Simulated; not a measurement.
**BH3NF3: Quadrupolar parameters**

The cell is an entry of the Crystallography Open Database (COD), ions relaxed with PBE at fixed cell.

```
B H N F
1.0
     8.00480    0.00000    0.00000
     0.00000    9.24310    0.00000
     0.00000    0.00000    8.07260
B H N F
8 24 8 24
Direct
  0.89958 0.16704 0.66163
  0.10042 0.66704 0.83837
  0.60042 0.83296 0.16163
  0.39958 0.33296 0.33837
  0.10042 0.83296 0.33837
  0.89958 0.33296 0.16163
  0.39958 0.16704 0.83837
  0.60042 0.66704 0.66163
  0.80109 0.98327 0.52248
  0.19891 0.48327 0.97752
  0.69891 0.01673 0.02248
  0.30109 0.51673 0.47752
  0.19891 0.01673 0.47752
  0.80109 0.51673 0.02248
  0.30109 0.98327 0.97752
  0.69891 0.48327 0.52248
  0.75544 0.14007 0.43520
  0.24456 0.64007 0.06480
  0.74456 0.85993 0.93520
  0.25544 0.35993 0.56480
  0.24456 0.85993 0.56480
  0.75544 0.35993 0.93520
  0.25544 0.14007 0.06480
  0.74456 0.64007 0.43520
  0.64926 0.08499 0.59992
  0.35074 0.58499 0.90008
  0.85074 0.91501 0.09992
  0.14926 0.41501 0.40008
  0.35074 0.91501 0.40008
  0.64926 0.41501 0.09992
  0.14926 0.08499 0.90008
  0.85074 0.58499 0.59992
  0.76658 0.08819 0.54747
  0.23342 0.58819 0.95253
  0.73342 0.91181 0.04747
  0.26658 0.41181 0.45253
  0.23342 0.91181 0.45253
  0.76658 0.41181 0.04747
  0.26658 0.08819 0.95253
  0.73342 0.58819 0.54747
  0.05046 0.17573 0.57269
  0.94954 0.67573 0.92731
  0.44954 0.82427 0.07269
  0.55046 0.32427 0.42731
  0.94954 0.82427 0.42731
  0.05046 0.32427 0.07269
  0.55046 0.17573 0.92731
  0.44954 0.67573 0.57269
  0.92290 0.08427 0.80601
  0.07710 0.58427 0.69399
  0.57710 0.91573 0.30601
  0.42290 0.41573 0.19399
  0.07710 0.91573 0.19399
  0.92290 0.41573 0.30601
  0.42290 0.08427 0.69399
  0.57710 0.58427 0.80601
  0.83903 0.30507 0.70101
  0.16097 0.80507 0.79899
  0.66097 0.69493 0.20101
  0.33903 0.19493 0.29899
  0.16097 0.69493 0.29899
  0.83903 0.19493 0.20101
  0.33903 0.30507 0.79899
  0.66097 0.80507 0.70101
```

Atom numbers follow the list; atoms alike are taken as one site, whose name carries the number of the first.

The numbers come from a DFT calculation (r2SCAN, plane waves and PAW, scalar-relativistic, 500 eV cutoff, Γ-centred 3×3×3 k-points, Fermi–Dirac smearing 0.02 eV).

C_Q = eQV_zz/h, which is 24.18 MHz for Q = 1 b and V_zz = 10²¹ V/m²; η = (V_xx − V_yy)/V_zz. Directions are in the Cartesian axes of the cell vectors above, for the atom listed; none is given where the gradient is under 0.02 or η is above 0.95.

Q: What field gradients does the calculation give at each kind of site?

A: 

```json
{"site": "B", "first atom": "1", "first shell": "3 F at 1.40–1.41 Å, 1 N at 1.59 Å", "V_zz (10²¹ V/m²)": "-0.20", "η": "0.50", "direction of V_zz (x, y, z)": "0.61 0.50 0.62"}
{"site": "H9", "first atom": "9", "first shell": "1 N at 1.03 Å; also 1 F at 2.04 Å", "V_zz (10²¹ V/m²)": "3.07", "η": "0.02", "direction of V_zz (x, y, z)": "-0.27 0.94 0.19"}
{"site": "H17", "first atom": "17", "first shell": "1 N at 1.03 Å; also 1 F at 2.07 Å", "V_zz (10²¹ V/m²)": "3.05", "η": "0.01", "direction of V_zz (x, y, z)": "0.09 -0.47 0.88"}
{"site": "H25", "first atom": "25", "first shell": "1 N at 1.03 Å; also 1 F at 1.96 Å", "V_zz (10²¹ V/m²)": "2.98", "η": "0.01", "direction of V_zz (x, y, z)": "0.91 0.02 -0.42"}
{"site": "N", "first atom": "33", "first shell": "3 H at 1.03 Å, 1 B at 1.59 Å", "V_zz (10²¹ V/m²)": "-2.75", "η": "0.00", "direction of V_zz (x, y, z)": "0.66 0.46 0.59"}
{"site": "F41", "first atom": "41", "first shell": "1 B at 1.41 Å; also 1 H at 2.04 Å", "V_zz (10²¹ V/m²)": "14.78", "η": "0.06", "direction of V_zz (x, y, z)": "0.87 0.04 -0.50"}
{"site": "F49", "first atom": "49", "first shell": "1 B at 1.41 Å; also 1 H at 1.96 Å", "V_zz (10²¹ V/m²)": "14.57", "η": "0.11", "direction of V_zz (x, y, z)": "0.17 -0.52 0.83"}
{"site": "F57", "first atom": "57", "first shell": "1 B at 1.40 Å; also 1 H at 2.07 Å", "V_zz (10²¹ V/m²)": "14.87", "η": "0.06", "direction of V_zz (x, y, z)": "-0.34 0.90 0.25"}
```

At H9, H17 and H25 V_zz points along its bond to N (within 1°) in each case. At F41, F49 and F57 V_zz points along its bond to B (within 3°) in each case. At B V_zz points along its one bond to N (within 5°).

The largest force is 0.4 eV/Å, so the atoms aren't at the calculated equilibrium and relaxing them would move these values. The lattice is static: at room temperature NH₃ may turn and average the couplings of its hydrogen. The entry's hydrogen positions were far off; the other atoms hardly move on relaxation.

Hardware: 1 thread of Arm Neoverse V1 (aarch64; 8 cores open to the job, memory cap 3.0 GiB, no GPU), a shared host with a load of 0.4 a core. Wall time 4.2 min, CPU time 4.2 min, peak memory 2.4 GiB.
